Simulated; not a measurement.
MgF2:
```cif
data_F4Mg2
_chemical_formula_sum 'Mg2 F4'
_space_group_name_H-M_alt 'P42/mnm'
_space_group_IT_number 136
_space_group_name_Hall '-P 4n 2n'
_cell_length_a 4.63953
_cell_length_b 4.63953
_cell_length_c 3.06349
_cell_angle_alpha 90.000
_cell_angle_beta 90.000
_cell_angle_gamma 90.000
loop_
_atom_site_label
_atom_site_type_symbol
_atom_site_symmetry_multiplicity
_atom_site_Wyckoff_symbol
_atom_site_fract_x
_atom_site_fract_y
_atom_site_fract_z
_atom_site_occupancy
Mg1 Mg 2 a 0.00000 0.00000 0.00000 1
F1 F 4 f 0.30343 0.30343 0.00000 1
```

Relaxed at zero pressure with PBEsol in a plane-wave PAW code.

Question: The volume is raised by 6 % and shape and atoms relax at that volume. What pressure results, and how do the axes share the change?

Answer: -5.0 GPa; a 2.2 %, b 2.2 %, c 1.5 %; the energy rises by 11 meV/atom.

Question: The gap sampled on the k-mesh is 6.89 eV before. And after?

Answer: 6.52 eV.

Question: Give the new structure.

Answer: 
Space group P4₂/mnm (No. 136); a = b = 4.741 Å, c = 3.109 Å, α = β = γ = 90.00°

| atom | site | symmetry | x | y | z |
|---|---|---|---|---|---|
| Mg | 2a | m.mm | 0.0000 | 0.0000 | 0.0000 |
| F | 4f | m.2m | 0.3048 | 0.3048 | 0.0000 |

The phase is kept; no other phase was compared at this pressure.

Space group P4_2/mnm (rutile). The PBEsol relaxation kept the symmetry of its start.

Potentials: the earlier of the program's two PAW sets. The files were generated under PBE; for other functionals the program regenerates the frozen cores, and for LDA and PBEsol the local potential too.
